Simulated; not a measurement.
Values for one crystal, relaxed and computed with plane-wave PAW PBEsol; other levels are named.

- Volume per atom = 19.92 Å³
- Electronic character = metallic (no gap)
- Formation energy from the elements (no fitted shifts) = 1.01 eV/atom
- Mechanical stability = unstable (C has a negative eigenvalue)
- Gap with spin–orbit coupling = none (metallic)
- Pressure derivative B′ = 3.8
- Elastic constants (relaxed ions, GPa) = C11 = 281, C12 = 45.4, C44 = -109

Task: Pick the material that matches.
A) AlCo, rock salt
B) CoW, rock salt
C) NbRu, rock salt
D) ZrMo, rock salt

Result: D, ZrMo, rock salt

Space group Fm-3m (rock salt). The start of the workflow was typed in or built on a structure type; neither database checked (COD, Materials Project) lists it. Whether it is the stable phase at ambient conditions was not checked. The PBEsol relaxation kept the symmetry of its start. No spin polarisation was allowed. Its formation energy is positive at this level, so the cell may be metastable or incomplete. As this level gives no gap, shear constants depend on the k-mesh and smearing (Fermi–Dirac, 0.1 eV here). The references are the lowest solids computed at this level, not always the standard phases. Spin–orbit coupling is left out wherever it is not named.

Potentials: the earlier of the program's two PAW sets. The files were generated under PBE; for other functionals the program regenerates the frozen cores, and for LDA and PBEsol the local potential too.
